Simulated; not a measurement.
Problem. LaNiO3 in space group R-3c (No. 167; La on 6a, Ni on 6b, O on 18e) is relaxed with the unnamed program at the PBEsol level (PAW). What lattice parameters of the conventional cell result?

Solution. a = 5.408 Å, c = 12.949 Å.

Problem. Give the free coordinates with the occupied sites.

Solution. In one choice of origin and axes:

| atom | site | symmetry | x | y | z |
|---|---|---|---|---|---|
| La | 6a | 32 | 0.0000 | 0.0000 | 0.2500 |
| Ni | 6b | -3. | 0.0000 | 0.0000 | 0.0000 |
| O | 18e | .2 | 0.5479 | 0.5479 | 0.2500 |

Problem. Is it a metal or does it have a gap at this level?

Solution. No gap at this level.

The first step of the workflow began from a Materials Project structure, measured or hypothetical; the Crystallography Open Database files this formula in space group No. 167, but the cells were not matched. Whether it is the stable phase at ambient conditions was not checked. The PBEsol relaxation kept the symmetry of its start; whether a distortion lowers the energy is not shown. The workflow began spin-polarised and lost its moments. No Hubbard U is applied. The compound may be a true metal, but semilocal functionals without U, or a wrong spin order, can also close a gap. Scalar-relativistic: spin–orbit coupling is off unless named, which matters more the heavier the elements.

Potentials: the earlier of the program's two PAW sets. The files were generated under PBE; for other functionals the program regenerates the frozen cores, and for LDA and PBEsol the local potential too.
